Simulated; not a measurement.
BaSn2 in space group P-3m1 (No. 164; Ba on 1b, Sn on 2d) at seven volumes, PBE in a plane-wave PAW code, shape and atoms relaxed at each. One row is withheld.

| V (Å³/atom) | P (GPa) |
|---|---|
| 33.130 | 3.66 |
| 34.222 | 2.25 |
| 35.315 | 1.04 |
| 36.407 | 0.00 |
| 37.499 | ? |
| 38.591 | -1.65 |
| 39.683 | -2.30 |

Fit the shown pressures and predict the withheld one.

P = (3/2)B₀(x^(7/2) − x^(5/2))[1 + (3/4)(B′ − 4)(x − 1)] with x = (V₀/V)^(2/3). Least squares on the six rows gives V₀ = 36.410 Å³/atom, B₀ = 31.9 GPa, B′ = 4.12. At V = 37.499, x = 0.9805 and P = -0.88 GPa. The run itself gave -0.89 GPa.

The workflow started from an entry of the Crystallography Open Database (COD, 293 K). Whether it is the stable phase at ambient conditions was not checked. The PBE relaxation kept the symmetry of its start; whether a distortion lowers the energy is not shown. Scalar-relativistic: spin–orbit coupling is off unless named, which matters more the heavier the elements.

Potentials: the later of the program's two PAW sets.
